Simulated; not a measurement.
## Property card for AlB$_{2}$

AlB$_{2}$:
```
CELL_PARAMETERS angstrom
      2.97448     0.00000     0.00000
     -1.48724     2.57598     0.00000
      0.00000     0.00000     3.22862
ATOMIC_POSITIONS crystal
  Al 0.00000 0.00000 0.00000
  B  0.66667 0.33333 0.50000
  B  0.33333 0.66667 0.50000
```

Space group P6/mmm (No. 191); conventional cell a = b = 2.974 Å, c = 3.229 Å, α = β = 90.00°, γ = 120.00°.

Method: plane-wave PAW LDA. Structure relaxed to zero pressure with the same functional. Other levels are named where they apply.

**Cell and energy**

```
Item                                                            Value
-----------------------------------------------------  --------------
Volume per atom                                               8.25 Å³
Density                                                    3.26 g/cm³
Formation energy from the elements (no fitted shifts)  -0.075 eV/atom
```

**Electronic structure**

```
Property                                                                    Result
------------------------------------  --------------------------------------------
Electronic character                                             metallic (no gap)
Density of states at the Fermi level  0.12 states/eV per atom (mean over ±0.08 eV)
```

**Mechanics**

```
Item                                                                                           Value
--------------------------------------------  ------------------------------------------------------
Bulk modulus (Birch–Murnaghan fit)                                                           192 GPa
Pressure derivative B′                                                                           4.0
Elastic constants (relaxed ions, GPa)         C11 = 595, C12 = 104, C13 = 2.5, C33 = 427, C44 = 46.3
Mechanical stability                                          stable (all eigenvalues of C positive)
Hill bulk and shear moduli                                                           199 and 129 GPa
Young's modulus                                                                              319 GPa
Poisson's ratio                                                                                 0.23
Debye temperature from the elastic constants                                                  1030 K
```

**Phonons**

```
Quantity                                       Result
-----------------------------  ----------------------
Highest zone-centre frequency                997 cm⁻¹
Zone-centre stability          no imaginary mode at Γ
```

The LDA relaxation kept the symmetry of its start. As this level gives no gap, shear constants depend on the k-mesh and smearing (Fermi–Dirac, 0.1 eV here). As this level gives no gap, phonon frequencies hold no LO–TO term and depend on the k-mesh and smearing (Fermi–Dirac, 0.1 eV here). The references are the lowest solids computed at this level, not always the standard phases.

Potentials: the later of the program's two PAW sets.
